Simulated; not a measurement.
Consider the following.

ScIr$_{3}$:
Space group I4/mmm (No. 139); a = b = 3.905 Å, c = 7.806 Å, α = β = γ = 90.00°

```csv
atom,site,symmetry,x,y,z
Ir,2b,4/mmm,0.0000,0.0000,0.5000
Ir,4d,-4m2,0.0000,0.5000,0.2500
Sc,2a,4/mmm,0.0000,0.0000,0.0000
```
(The calculation used a cell of 4 atoms; values per cell refer to that cell.)

This is the PBEsol-relaxed structure.

All from DFT-PBEsol with PAW potentials, unless another level is named. Estimate the formation energy from the elements (no fitted shifts).

-0.48 eV/atom.

And the density of states at the Fermi level?

0.92 states/eV per atom (mean over ±0.08 eV).

The cell is a constructed one: a structure type filled with these elements; neither database checked (COD, Materials Project) lists it. Whether it is the stable phase at ambient conditions was not checked. The cell was relaxed with PBEsol under the symmetry of its start; its stability against distortions is not shown here. No spin polarisation was allowed. Axis ratios of metals converge slowly with the k-mesh, so a and c are less sure than the volume. The references are the lowest solids computed at this level, not always the standard phases. Spin–orbit coupling is left out wherever it is not named.

Potentials: the earlier of the program's two PAW sets. The files were generated under PBE; for other functionals the program regenerates the frozen cores, and for LDA and PBEsol the local potential too.
